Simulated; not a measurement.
Input file for the program:

Input:
```yaml
crystal:
  lattice:
    - [0.0, 2.3994654485, 2.3994654485]
    - [2.3994654485, 0.0, 2.3994654485]
    - [2.3994654485, 2.3994654485, 0.0]
  atoms:
    - { symbol: Co, position: [0.0, 0.0, 0.0] }
    - { symbol: Mo, position: [0.5, 0.5, 0.5] }
kpoints:
  mp_grid: { grid: [15, 15, 15] }
hamiltonian:
  xc: pbesol
  pseudopotentials: { paw: { folder: ./paw }, kind: paw }
scf:
  occupations: { method: fermi_dirac, width: 0.1 }
phonons:
  method: dfpt
  response_accuracy: low
  eigenvectors: true
  rigid_motions: translations
```

Output (shortened):

```
Pseudopotential: Co, paw, valence charge 17
Pseudopotential: Mo, paw, valence charge 14
Functional definition: PBEsol
Crystal: 2 atoms, lattice volume = 27.630 Å³
Basis set: ecut = 420 eV, 537 PW (Γ), exchange–correlation on 48×48×48 points (8 copies of the dense FFT grid, shifted against one another)
Bands: 20, of which v1, the nominal top of the filled ones, is band 16 counted from 1 (15 counted from 0)
Symmetry: 48 space group operations
k-points: 288 of 3375 (irreducible under 8 space group operations, time reversal used)
SCF iter   1: F=—  HF=-9994.950588 eV  |F-HF|=—  |Δ(HF+E_count)|=         —  Δρ=3.88e-1  dr2=4.49e1  ethr=3.10e-3  ⟨swp⟩=4.2  Hψ=22378  notcnv=0
preconditioner: auto → Kerker (q_TF=auto, 2.781 Å⁻¹)
SCF iter   2: F=—  HF=-9990.239008 eV  |F-HF|=—  |Δ(HF+E_count)|=    4.71e0  Δρ=1.11e-1  dr2=5.43e0  ethr=3.10e-3  ⟨swp⟩=2.8  Hψ=13895  notcnv=0
SCF iter   3: F=—  HF=-9988.968055 eV  |F-HF|=—  |Δ(HF+E_count)|=    1.27e0  Δρ=3.14e-2  dr2=3.51e-1  ethr=3.10e-3  ⟨swp⟩=3.2  Hψ=13871  notcnv=0
SCF iter   4: F=—  HF=-9988.967787 eV  |F-HF|=—  |Δ(HF+E_count)|=   2.69e-4  Δρ=1.83e-2  dr2=5.06e-2  ethr=1.13e-3  ⟨swp⟩=2.3  Hψ=8775  notcnv=0
SCF iter   5: F=—  HF=-9988.974132 eV  |F-HF|=—  |Δ(HF+E_count)|=   6.34e-3  Δρ=1.27e-2  dr2=5.11e-2  ethr=1.63e-4  ⟨swp⟩=2.2  Hψ=7956  notcnv=0
SCF iter   6: F=—  HF=-9988.970409 eV  |F-HF|=—  |Δ(HF+E_count)|=   3.72e-3  Δρ=4.88e-3  dr2=7.98e-3  ethr=1.63e-4  ⟨swp⟩=1.0  Hψ=6744  notcnv=0
SCF iter   7: F=—  HF=-9988.969703 eV  |F-HF|=—  |Δ(HF+E_count)|=   7.06e-4  Δρ=1.06e-3  dr2=3.99e-4  ethr=2.58e-5  ⟨swp⟩=1.0  Hψ=5800  notcnv=0
SCF iter   8: F=—  HF=-9988.969674 eV  |F-HF|=—  |Δ(HF+E_count)|=   2.95e-5  Δρ=1.01e-4  dr2=3.11e-6  ethr=1.29e-6  ⟨swp⟩=1.6  Hψ=6102  notcnv=0
SCF iter  12: F=-9988.969680 eV  HF=-9988.969680 eV  |F-HF|=5.46e-12  |Δ(HF+E_count)|=  2.67e-10  Δρ=1.63e-7  dr2=8.86e-12  ethr=1.00e-12  ⟨swp⟩=4.4  Hψ=28523  notcnv=0
the search or the solves at the SCF's close seem to have found levels that the self-consistency loop had missed (the run counts 2) …
SCF 1 converged in 12 iterations: F = -9988.969680 eV  dr2 = 8.86e-12
DFPT response loops at Γ: preconditioner auto → Kerker (q_TF=auto, 2.781 Å⁻¹) (partly filled bands, converged f_vac=0.000) …
SCF converged after 12 iterations
Free energy (F): -9988.969680 eV
Harris-Foulkes:  -9988.969680 eV  (|F-HF|=5.46e-12)
Internal energy: -9988.877997 eV  (E = F + TS)
E sigma→0 (E₀):  -9988.923838 eV
Entropy (-TS):   -0.091683 eV (-45.841 meV/atom)
Fermi energy:    19.146291 eV
--- Per-component energies (eV) ---
  E_band       = -324.495028
  E_kinetic    = 716.608813
  E_local      = -3863.006446  (includes V_loc(G=0)·N_el)
  E_nonlocal   = 588.915950
  E_hartree    = 1643.687781
  E_xc         = -267.040538
  E_vxc        = -337.874035  (∫ρ·V_xc dr)
  E_paw        = -4694.069732  (= ΣΔE_a)
  E_vpaw       = -716.514918  (= ΣTr[D̂ρ^β])
  E_aug_tail   = 0.000014  (compensation charges beyond the density's cutoff)
  E_ewald      = -4114.371558
  E_core_change = 0.397720  (= ΣΔE_core)
  E_smearing   = -0.091683  (= −TS)
  E_closure    =  0.000000  (closes the sum)
  Σ components = -9988.969680   (vs F -9988.969680, Δ=0.00e0)
  [band-id]    e_kinetic+e_local+e_nonlocal+2·e_hartree+e_vxc+e_vpaw+e_augmentation_tail = -324.495060   (vs E_band -324.495028, Δ=-3.25e-5)
--- Band table (eV; the first three rows and the last of 288) ---
  k-point 0: bands = ["-75.7899", "-42.1583", "-39.2453", "-39.2453", "-39.2453", "-16.1581", "-16.1581", "-16.1581", "11.2576", "14.7451", "14.7451", "15.0489", "15.0489", "15.0489", "20.6477", "20.6477", "20.6477", "22.4668", "22.4668", "28.6456"]
  k-point 1: bands = ["-75.7898", "-42.1584", "-39.2453", "-39.2453", "-39.2443", "-16.1689", "-16.1605", "-16.1605", "11.3700", "14.7964", "14.7964", "15.0421", "15.1090", "15.1090", "20.5550", "20.6068", "20.6068", "22.2894", "22.2894", "28.8248"]
  k-point 2: bands = ["-75.7897", "-42.1589", "-39.2455", "-39.2455", "-39.2415", "-16.1995", "-16.1673", "-16.1673", "11.6991", "14.9463", "14.9463", "15.0296", "15.2885", "15.2885", "20.2996", "20.4713", "20.4713", "21.8349", "21.8349", "29.1036"]
  k-point 287: bands = ["-75.7888", "-42.1385", "-39.2540", "-39.2529", "-39.2378", "-16.3083", "-16.3014", "-16.2608", "14.8367", "15.0124", "15.2189", "16.0888", "17.3586", "17.7259", "18.2429", "19.2527", "19.4569", "20.3640", "23.0704", "23.1240"]
--- Phonons (Γ-DFPT): 2 representative perturbations + reference, on 288 of 3375 k-points (Σ response iterations 6) ---
  ASR residual: 3.174e-3 → 0.000e0 eV/Å²; symmetrization residual: 4.283e-5 eV/Å²
  ASR residual per site (eV/Å²): 1.81e-3 3.17e-3
  Γ frequencies (cm⁻¹): 0.00 0.00 0.00 139.53 139.53 139.53
  non-analytic LO–TO correction: not included (Born effective charges unavailable; polar crystals: no LO–TO splitting at Γ)
```

Cost: very roughly 50 core-seconds on shared cores.

Space group Fm-3m (rock salt). The start of the workflow was typed in or built on a structure type; neither database checked (COD, Materials Project) lists it. Whether it is the stable phase at ambient conditions was not checked. Symmetry was held in the PBEsol relaxation. At this level the phase is mechanically unstable. No spin polarisation was allowed. Its formation energy is positive at this level, so the cell may be metastable or incomplete. As this level gives no gap, phonon frequencies hold no LO–TO term and depend on the k-mesh and smearing (Fermi–Dirac, 0.1 eV here). Scalar-relativistic: spin–orbit coupling is off unless named, which matters more the heavier the elements.

Potentials: the earlier of the program's two PAW sets. The files were generated under PBE; for other functionals the program regenerates the frozen cores, and for LDA and PBEsol the local potential too.

The program is a plane-wave DFT code.
